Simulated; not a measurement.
Stress against strain in LaHg₂

```yaml
crystal:
  lattice:
    - [4.96000, 0.00000, 0.00000]
    - [-2.48000, 4.29549, 0.00000]
    - [0.00000, 0.00000, 3.65000]
  atoms:
    - { symbol: La, position: [0.00000, 0.00000, 0.00000] }
    - { symbol: Hg, position: [0.33333, 0.66667, 0.45000] }
    - { symbol: Hg, position: [0.66667, 0.33333, 0.55000] }
```

Atom numbers follow the list: La1, Hg2, Hg3.

Conventional cell: a = 4.960 Å, b = 4.960 Å, c = 3.650 Å, α = 90.00°, β = 90.00°, γ = 120.00°. Around La (atom 1) lie 12 Hg at 3.30 to 3.50 Å and 2 La at 3.65 Å. Around Hg (atom 2) lie 3 Hg at 2.89 Å and 3 La at 3.30 Å.

The cell is COD entry 1538192, as deposited and not checked against the literature; nothing was relaxed.

Spin–orbit coupling is left out, though it moves levels of the heavy atoms by tenths of an eV or more.

Theory: DFT, PBEsol, all-electron LAPW, scalar-relativistic.

The runs use a Γ-centred 10×10×11 k mesh, Fermi–Dirac smearing of 0.03 eV, basis error target 0.5 meV/atom, no spin polarisation.

The strain is applied along the Cartesian axes of the cell as listed (the other components stay zero). Fractional coordinates are held (clamped ions).

σ is the change of stress from the unstrained cell, whose pressure is -0.75 GPa (positive in compression); in σ tension is positive, so slopes are stress–strain coefficients at that pressure. In a metal the k mesh adds noise.

Only quantities that a quadratic follows smoothly over the whole series are listed; rougher ones are left out.

```csv
εzz,σzz (GPa),σxx (GPa)
-0.0200,-1.07,-0.85
0.0000,0.00,0.00
0.0100,0.51,0.39
0.0200,0.99,0.77
```

Problem. Fit the series and read off the stiffness at zero strain.

Solution. Least-squares fits y = p0 + p1 x + p2 x² to the rows give σzz (GPa): p1 = 51.5, p2 = -100; σxx (GPa): p1 = 40.5, p2 = -95. So C33 = 52 GPa and C13 = 40 GPa, for these axes.

Problem. One run, at εzz = -0.0100, is withheld. Predict its row.

Solution. The fits give -0.52, -0.42; the run gave -0.52, -0.42.

Time and hardware: 5 timed runs behind this (inputs of 3 atoms) needed 2.7 to 4.5 min of wall time each (median 2.8 min), on one thread of Arm Neoverse V1 or Intel Xeon Platinum 8259CL (Skylake/Cascade Lake). Launch command: `dft run input.yaml --threads 1 --pin off --max-ram 4096MiB --backend cpu --events-out ev --progress --plain --runs-dir out`. The hosts were shared with other jobs. The program was a development build.
